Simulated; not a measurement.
Si3N4:
```
CELL_PARAMETERS angstrom
      7.60567     0.00000     0.00000
     -3.80284     6.58671     0.00000
      0.00000     0.00000     2.90554
ATOMIC_POSITIONS crystal
  Si 0.23069 0.82462 0.75000
  Si 0.76931 0.17538 0.25000
  Si 0.40606 0.23069 0.25000
  Si 0.59394 0.76931 0.75000
  Si 0.17538 0.40606 0.75000
  Si 0.82462 0.59394 0.25000
  N  0.33333 0.66667 0.75000
  N  0.66667 0.33333 0.25000
  N  0.96879 0.66969 0.75000
  N  0.03121 0.33031 0.25000
  N  0.29910 0.96879 0.25000
  N  0.70090 0.03121 0.75000
  N  0.33031 0.29910 0.75000
  N  0.66969 0.70090 0.25000
```

Relaxed with r²SCAN. Special points in fractions of this cell's reciprocal vectors: Γ (0.000, 0.000, 0.000); M (0.500, 0.000, 0.000); K (0.333, 0.333, 0.000); A (0.000, 0.000, 0.500); L (0.500, 0.000, 0.500); H (0.333, 0.333, 0.500).

List the band energies nearest the valence-band maximum at these points for the unnamed program at the r²SCAN level (PAW).

In eV from the valence-band maximum; about four levels below and three above (degenerate sets whole), none deeper than 8.9 eV; points with the same levels are listed once.

```json
[
 {"k": "Γ", "below": "-1.31 -1.31 -0.48 -0.42 -0.21", "above": "4.99 5.24 5.56 5.56"},
 {"k": "M", "below": "-1.37 -0.82 -0.35 -0.27", "above": "5.26 5.38 5.56"},
 {"k": "K", "below": "-1.19 -1.19 -0.30 -0.30", "above": "5.34 5.52 5.52"},
 {"k": "A", "below": "-1.69 -1.69 -1.69 -1.69 -1.37 -1.37", "above": "5.33 5.33 5.33 5.33"},
 {"k": "L", "below": "-1.56 -1.56 -1.09 -1.09", "above": "5.43 5.43 6.50 6.50"},
 {"k": "H", "below": "-1.46 -1.46 -1.14 -1.14", "above": "5.68 5.68 6.47 6.47"}
]
```

Space group P6_3/m. The r²SCAN relaxation kept the symmetry of its start.

Potentials: the later of the program's two PAW sets.
